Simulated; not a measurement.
CuI:
```yaml
crystal:
  lattice:
    - [4.18958, 0.00000, 0.00000]
    - [-2.09479, 3.62829, 0.00000]
    - [0.00000, 0.00000, 9.72027]
  atoms:
    - { symbol: Cu, position: [0.49980, 0.49980, 0.50000] }
    - { symbol: Cu, position: [0.50020, 0.00000, 0.83333] }
    - { symbol: Cu, position: [0.00000, 0.50020, 0.16667] }
    - { symbol: I, position: [0.49998, 0.49998, 0.00000] }
    - { symbol: I, position: [0.50002, 0.00000, 0.33333] }
    - { symbol: I, position: [0.00000, 0.50002, 0.66667] }
```

This is the r²SCAN+D4-relaxed structure.

Task: All from plane-wave PAW r²SCAN+D4, unless another level is named. Predict the Bader charges.

Result: Cu +0.39, I -0.39 e.

Space group P6_422. The start of the workflow was typed in or built on a structure type; neither database checked (COD, Materials Project) lists it. It is not the phase usual at ambient conditions (space group No. 216). Symmetry was held in the r²SCAN+D4 relaxation; whether a distortion lowers the energy is not shown. The workflow began spin-polarised and lost its moments. The volume moved by -31 % from the start of the relaxation. Spin–orbit coupling is left out wherever it is not named.

Potentials: the earlier of the program's two PAW sets. The files were generated under PBE; for other functionals the program regenerates the frozen cores, and for LDA and PBEsol the local potential too.
